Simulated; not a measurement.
ScAl (CsCl type, Pm-3m) at seven volumes, DFT-r²SCAN with PAW potentials, scaled uniformly. One row is withheld.

```tsv
V (Å³/atom)	P (GPa)
17.409	9.32
17.983	5.75
18.556	?
19.130	0.00
19.704	-2.28
20.278	-4.20
20.852	-5.91
```

Question: Fit the shown pressures and predict the withheld one.

Answer: P = (3/2)B₀(x^(7/2) − x^(5/2))[1 + (3/4)(B′ − 4)(x − 1)] with x = (V₀/V)^(2/3). Least squares on the six rows gives V₀ = 19.132 Å³/atom, B₀ = 81.6 GPa, B′ = 4.05. At V = 18.556, x = 1.0206 and P = 2.65 GPa. The run itself gave 2.67 GPa.

The first step of the workflow began from a Materials Project structure, measured or hypothetical; the Crystallography Open Database copy checked does not list it. Its standing as an ambient phase is unchecked. The r²SCAN relaxation kept the symmetry of its start; of distortions, only those at the zone centre were tested. The run is not spin-polarised.

Potentials: the later of the program's two PAW sets.
